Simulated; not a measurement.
SiC (rock salt, Fm-3m) at seven volumes, PBEsol (plane waves, PAW), scaled uniformly. One row is withheld.

```
V (Å³/atom)  P (GPa)
-----------  -------
7.464              ?
7.710          18.39
7.956           8.48
8.202           0.03
8.448          -7.26
8.694         -13.02
8.940         -18.27
```

### Question
Fit the shown pressures and predict the withheld one.

### Answer
P = (3/2)B₀(x^(7/2) − x^(5/2))[1 + (3/4)(B′ − 4)(x − 1)] with x = (V₀/V)^(2/3). Least squares on the six rows gives V₀ = 8.202 Å³/atom, B₀ = 258 GPa, B′ = 4.60. At V = 7.464, x = 1.0649 and P = 30.24 GPa. The run itself gave 29.89 GPa.

This is a known high-pressure phase of the composition, computed here at zero pressure and temperature. The PBEsol relaxation kept the symmetry of its start; of distortions, only those at the zone centre were tested. Its formation energy is positive at this level, so the cell may be metastable or incomplete.

Potentials: the earlier of the program's two PAW sets. The files were generated under PBE; for other functionals the program regenerates the frozen cores, and for LDA and PBEsol the local potential too.
